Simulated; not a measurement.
# CuF2, settings compared

Run with:

```bash
dft run input.yaml --threads 1 --pin off --max-ram 2560MiB --backend cpu --events-out ev --progress --plain --runs-dir out
```

input.yaml:

```yaml
crystal:
  lattice:
    - [4.80282848, 0.0, 0.0]
    - [0.0, 4.80282848, 0.0]
    - [0.0, 0.0, 3.15714736]
  atoms:
    - { symbol: Cu, position: [0.0, 0.0, 0.0], spin: -0.7 }
    - { symbol: Cu, position: [0.5, 0.5, 0.5], spin: -0.7 }
    - { symbol: F, position: [0.304, 0.304, 0.0] }
    - { symbol: F, position: [0.696, 0.696, 0.0] }
    - { symbol: F, position: [0.804, 0.196, 0.5] }
    - { symbol: F, position: [0.196, 0.804, 0.5] }
kpoints:
  mp_grid: { grid: [4, 4, 6], shift: [0, 0, 0] }
magnetization:
  spin_polarized: true
scf:
  occupations: { method: fermi_dirac }
hamiltonian:
  pseudopotentials: { kind: paw }
  xc: pbe
basis:
  ecutwfc: 420
output:
  forces: true
  stress: true
  eigenvalues: true
```

Origin of the cell: a known structure type with other elements, at an estimated volume, so it need not be a known compound.

The smearing width isn't typed, so it takes its default of 0.1 eV.

Output of this run (shortened):

```
Pseudopotentials: kind: paw
Pseudopotential: Cu, paw, valence charge 19, recommended cutoff 420 eV (normal), Cu.paw
Pseudopotential: F, paw, valence charge 7, recommended cutoff 420 eV (normal), F.paw
Functional definition: PBE
  exchange = pbe_x(kappa = kappa, mu = beta*pi^2/3)
  correlation = pbe_c(beta = beta)
Crystal: 6 atoms, lattice volume = 72.826 Å³
Basis set: ecut = 420 eV, 1431 PW (Γ), exchange–correlation on 72×72×48 points (8 copies of the dense FFT grid, shifted against one another)
Bands: 41, of which v1, the nominal top of the filled ones, is band 33 counted from 1 (32 counted from 0)
Symmetry: 16 space group operations
Space group: P42/mnm (ITA 136), of the structure as read, at distance tolerance 4.2e-5 Å
Magnetic group: BNS 136.495 (UNI 1155), of the structure as read, at distance tolerance 4.2e-5 Å
[… 6 lines left out …]
Initial density: superposition of atomic densities (chi_scale 0.1, normalization cell, long waves kept (reshape's long-wave potential 0.02 eV rms))
Starting moments: Σ|m| = 1.4 μB on 2 of 6 sites
Functional: x = pbe(κ = 0.804, μ = 0.219515), c = pbe(β = 0.066725)
SCF iter   1: F=—  HF=-16490.064741 eV  Δρ=1.87e-1  dr2=4.30e1  dr2_m=1.96e0  M=-0.355 μB ∫|m|=0.369 μB  defer=9
SCF iter   2: F=—  HF=-16481.608544 eV  Δρ=4.08e-2  dr2=1.76e0  dr2_m=2.04e-1  M=-0.895 μB ∫|m|=0.903 μB  defer=116
SCF iter   3: F=—  HF=-16481.151557 eV  Δρ=2.17e-2  dr2=5.99e-1  dr2_m=4.49e-2  M=-1.063 μB ∫|m|=1.073 μB  defer=116
SCF iter   4: F=—  HF=-16481.288745 eV  Δρ=1.79e-2  dr2=1.39e-1  dr2_m=9.18e-2  M=-1.362 μB ∫|m|=1.377 μB  defer=116
SCF iter   5: F=—  HF=-16481.481906 eV  Δρ=2.02e-2  dr2=1.01e-1  dr2_m=1.52e-1  M=-1.670 μB ∫|m|=1.689 μB  defer=116
[… 5 lines left out …]
SCF iter  11: F=—  HF=-16481.704470 eV  Δρ=6.35e-4  dr2=1.09e-4  dr2_m=8.50e-5  M=-1.992 μB ∫|m|=2.054 μB  defer=116
SCF iter  12: F=—  HF=-16481.704400 eV  Δρ=5.33e-4  dr2=1.30e-5  dr2_m=1.71e-4  M=-1.992 μB ∫|m|=2.054 μB  defer=116
SCF iter  13: F=—  HF=-16481.704440 eV  Δρ=5.55e-5  dr2=3.08e-6  dr2_m=1.36e-6  M=-1.993 μB ∫|m|=2.055 μB  defer=116
SCF iter  14: F=—  HF=-16481.704411 eV  Δρ=1.12e-5  dr2=2.31e-7  dr2_m=2.03e-8  M=-1.993 μB ∫|m|=2.055 μB  defer=116
SCF iter  15: F=-16481.704411 eV  HF=-16481.704411 eV  Δρ=3.39e-6  dr2=1.08e-8  dr2_m=1.97e-9  M=-1.993 μB ∫|m|=2.055 μB
SCF 1 converged in 15 iterations: F = -16481.704411 eV  dr2 = 1.08e-8
SCF converged after 15 iterations
Magnetization: -1.9927 μB (32.0037 up, 33.9963 down)
Absolute magnetization: 2.0513 μB (∫|ρ↑−ρ↓|, with the PAW one-centre terms)
Spin contamination: 0.0018 ħ² per cell (⟨S²⟩ above its minimum at these occupations)
Per-site moments (μB) at R_I (Å): [(-0.733820, 0.851745), (-0.733820, 0.851745), (-0.131397, 0.851745), (-0.131397, 0.851745), (-0.131397, 0.851745), (-0.131397, 0.851745)]
Free energy (F): -16481.704411 eV
Harris-Foulkes:  -16481.704411 eV  (|F-HF|=1.47e-8)
Internal energy: -16481.608082 eV  (E = F + TS)
E sigma→0 (E₀):  -16481.656246 eV
Entropy (-TS):   -0.096329 eV (-16.055 meV/atom)
Fermi energy:    5.507881 eV
--- Per-component energies (eV) ---
  E_band       = -1228.660436
  E_kinetic    = 1409.241196
  E_local      = -12883.274169  (includes V_loc(G=0)·N_el)
  E_nonlocal   = 1081.267870
  E_hartree    = 5481.036205
  E_xc         = -490.779789
  E_vxc        = -630.061830  (∫ρ·V_xc dr)
  E_paw        = -4128.521829  (= ΣΔE_a)
  E_vpaw       = -1167.919412  (= ΣTr[D̂ρ^β])
  E_aug_tail   = 0.008614  (compensation charges beyond the density's cutoff)
  E_ewald      = -6950.586181
  E_smearing   = -0.096329  (= −TS)
  Σ components = -16481.704411   (vs F -16481.704411, Δ=0.00e0)
[… 2 lines left out …]
  atom   2  Cu     0.000000    -0.000000     0.000000
  atom   3  F      0.063980     0.063980     0.000000
  atom   4  F     -0.063980    -0.063980     0.000000
  atom   5  F      0.063980    -0.063980     0.000000
  atom   6  F     -0.063980     0.063980     0.000000
  max |Σ_I F_I| component: 0.00e0 eV/Å
--- Stress (GPa, compression-positive) ---
       -2.556201       0.000000       0.000000
        0.000000      -2.556201       0.000000
        0.000000       0.000000      -2.893188
  P = ⅓ Tr σ = -2.6685 GPa (-26.685 kbar)
```

The same input was run again with these changes:

1. `kpoints.mp_grid.grid` [4, 4, 6] → [1, 1, 2]
2. `kpoints.mp_grid.grid` [4, 4, 6] → [3, 3, 4]; `hamiltonian.hubbard` default → { sites: [{ species: Cu, l: d, u_eff: 8.0 }], double_counting: amf }
3. `crystal.symmetry` default → { detect: false }; `kpoints.mp_grid.grid` [4, 4, 6] → [5, 5, 8]
4. `hamiltonian.xc` pbe → revpbe

```csv
run,end,SCF iterations,P (GPa),max force component (eV/Å),moment (μB),ΔE(σ→0) (meV/atom)
base,converged,15,-2.67,0.064,1.99,0
1,converged,15,-3.35,0.143,1.20,51.09
2,converged,31,0.05,0.535,2.00,–
3,converged,22,-2.68,0.064,1.99,-0.36
4,converged,16,0.87,0.044,1.99,–
```

Energies are compared only where functional, datasets, charge and starting cell are the same.

Not properties of the system: run 1 (too coarse or loose: `kpoints.mp_grid.grid` = [1, 1, 2]), run 2 (too coarse or loose: `kpoints.mp_grid.grid` = [3, 3, 4]).

Caveats of the base run: one start, so the magnetic state may not be the lowest; the k mesh is coarse if the cell is a metal.

Run 4: forces of this functional can be a tenth off on datasets made under PBE.

Time of the base run: 12 s on 1 thread of Arm Neoverse V2, with other jobs on the host, peak memory 0.39 GiB, from the program's own first density.
